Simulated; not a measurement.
## Does relaxation matter for the field gradients of BaTiO3 with arsenic replacing O?

Start: a supercell of BaTiO3 (cubic perovskite type, Pm-3m) built from a measured structure from the Crystallography Open Database (COD), with all atoms left at the host's positions.

```
CELL_PARAMETERS angstrom
8.01200 0.00000 0.00000
0.00000 8.01200 0.00000
0.00000 0.00000 8.01200
ATOMIC_POSITIONS crystal
Ba 0.25000 0.25000 0.25000
Ba 0.25000 0.25000 0.75000
Ba 0.25000 0.75000 0.25000
Ba 0.25000 0.75000 0.75000
Ba 0.75000 0.25000 0.25000
Ba 0.75000 0.25000 0.75000
Ba 0.75000 0.75000 0.25000
Ba 0.75000 0.75000 0.75000
Ti 0.00000 0.00000 0.00000
Ti 0.00000 0.00000 0.50000
Ti 0.00000 0.50000 0.00000
Ti 0.00000 0.50000 0.50000
Ti 0.50000 0.00000 0.00000
Ti 0.50000 0.00000 0.50000
Ti 0.50000 0.50000 0.00000
Ti 0.50000 0.50000 0.50000
As 0.25000 0.00000 0.00000
O 0.25000 0.00000 0.50000
O 0.25000 0.50000 0.00000
O 0.25000 0.50000 0.50000
O 0.75000 0.00000 0.00000
O 0.75000 0.00000 0.50000
O 0.75000 0.50000 0.00000
O 0.75000 0.50000 0.50000
O 0.00000 0.25000 0.00000
O 0.00000 0.25000 0.50000
O 0.00000 0.75000 0.00000
O 0.00000 0.75000 0.50000
O 0.50000 0.25000 0.00000
O 0.50000 0.25000 0.50000
O 0.50000 0.75000 0.00000
O 0.50000 0.75000 0.50000
O 0.00000 0.00000 0.25000
O 0.00000 0.00000 0.75000
O 0.00000 0.50000 0.25000
O 0.00000 0.50000 0.75000
O 0.50000 0.00000 0.25000
O 0.50000 0.00000 0.75000
O 0.50000 0.50000 0.25000
O 0.50000 0.50000 0.75000
```

Sites (sets of like atoms) are named by element and the number of their first atom in this list.

Level of theory: DFT, PBE, plane waves and PAW, scalar-relativistic, 420 eV cutoff, Γ-centred 3×3×3 k-points, Fermi–Dirac smearing 0.01 eV, cell charge -1.

The largest force at the start is 9.2 eV/Å. Relaxing the ions at fixed cell moves them by 0.185 Å at most (atom 9, Ti) and 0.081 Å rms.

```
site  atom  moved (Å)                   first shell before                         first shell after  V_zz before (10²¹ V/m²)  η before
 Ba1     1      0.105  1 As at 2.83 Å; also 11 O at 2.83 Å  1 As at 2.94 Å; also 11 O at 2.73–2.97 Å                    -1.98      0.43
 Ba5     5      0.032                       12 O at 2.83 Å                       12 O at 2.77–2.86 Å                    -0.57      0.00
 Ti9     9      0.185        1 As at 2.00 Å, 5 O at 2.00 Å        5 O at 1.82–2.05 Å, 1 As at 2.19 Å                    -7.45      0.00
Ti10    10      0.028                        6 O at 2.00 Å                        6 O at 1.95–2.03 Å                     0.97      0.71
Ti12    12      0.018                        6 O at 2.00 Å                        6 O at 1.98–2.02 Å                     0.14      0.00
  As    17      0.000           2 Ti at 2.00 Å, angle 180°                2 Ti at 2.19 Å, angle 180°                    -20.4      0.00
 O18    18      0.000           2 Ti at 2.00 Å, angle 180°                2 Ti at 2.03 Å, angle 180°                     2.80      0.55
 O20    20      0.000           2 Ti at 2.00 Å, angle 180°                2 Ti at 2.02 Å, angle 180°                     2.77      0.00
 O21    21      0.000           2 Ti at 2.00 Å, angle 180°                2 Ti at 1.82 Å, angle 180°                     0.46      0.00
 O22    22      0.000           2 Ti at 2.00 Å, angle 180°                2 Ti at 1.97 Å, angle 180°                     2.51      0.29
 O25    25      0.131           2 Ti at 2.00 Å, angle 180°           2 Ti at 1.95–2.05 Å, angle 179°                     2.25      0.20
 O26    26      0.022           2 Ti at 2.00 Å, angle 180°           2 Ti at 1.98–2.02 Å, angle 179°                     2.58      0.09
```

(1) How do the gradients change?

## Answers

(1) 

```csv
site,atom,V_zz after,η after,change of V_zz
Ba1,1,-3.61,0.18,-1.63
Ba5,5,2.20,0.11,+2.77
Ti9,9,-11.86,0.00,-4.41
Ti10,10,-3.56,0.85,–
Ti12,12,1.40,0.00,+1.26
As,17,-17.24,0.00,+3.19
O18,18,2.61,0.58,-0.19
O20,20,3.25,0.00,+0.48
O21,21,-1.63,0.00,-2.09
O22,22,-3.52,0.52,–
O25,25,2.23,0.71,-0.02
O26,26,2.63,0.41,+0.05
```

The largest change of V_zz along a kept axis is on Ti9, from -7.45 to -11.86. Small gradients that grow severalfold: O21 (0.46 to -1.63), Ti12 (0.14 to 1.40). In per cent, |V_zz| changes by +82 on Ba, +59 on Ti, -16 on As, -7 to +17 on O (all sites that start above 0.5, bar those whose gradient vanishes or changes sign or whose main axis turns by over 40°). Where |V_zz| stays above 0.1 and the axes keep their order, η moves most on O25, from 0.20 to 0.71. On Ba1 V_xx and V_yy change places (or their axes turn by over 50°), so the two values of η hide a larger change. V_zz changes sign on Ba5 (same axis), O21 (same axis). On O22, Ti10 the largest principal value lies along another axis in the second run, so the two V_zz can't be compared directly. The table leaves out 1 of the 13 sites, with |V_zz| up to 2.66; their tensors move by 0.07 at most along any direction. The statements above cover all sites. The host's own positions weren't relaxed first, so part of the change far from the defect can be the host's relaxation.

The defect repeats with the cell of 40 atoms, so it feels its images: sites between two images don't show the values beside a lone defect, and zeros or small values of η there can come from the images' arrangement. O carries a gradient in the pure host already, so the values there aren't the defect's effect alone. This high-symmetry form of BaTiO3 is unstable when cold, to polar off-centring of Ti. The symmetry of the cell holds that distortion back, wholly or in part, and it would change the field gradients, the more the larger the distortion. A uniform background compensates the cell's charge. Without spin–orbit coupling (the program notes it for Ba) the gradients can shift by some per cent, and by up to a factor of two, as the program warns. The cell keeps the host's lattice, where the PBE pressure is 8 GPa (in a charged cell this depends on the convention for the mean potential).
Before: With a gap of 0.2 eV on this mesh, small gradients can still move by 0.1 × 10²¹ V/m² or more as the k-mesh gets denser. The neighbours have not yet relaxed around the defect (largest force 9.2 eV/Å), so the values at and beside it are those of a strained start, not of the defect in a real crystal.
After: The relaxation keeps the site symmetry 4/mmm of the start, so the impurity can't leave its site, and an angle of 180° at it is imposed, not found; a start off the site could end lower.

Cost: of two timed runs behind this (inputs of 40 atoms), the shorter took 90 s of wall time and the longer 5.2 min, on one thread of Arm Neoverse V1. Launch command: `dft run input.yaml --threads 1 --pin off --max-ram 3072MiB --backend cpu --events-out ev --progress --plain --runs-dir out`. The machines were shared with other jobs. The program was a development build.
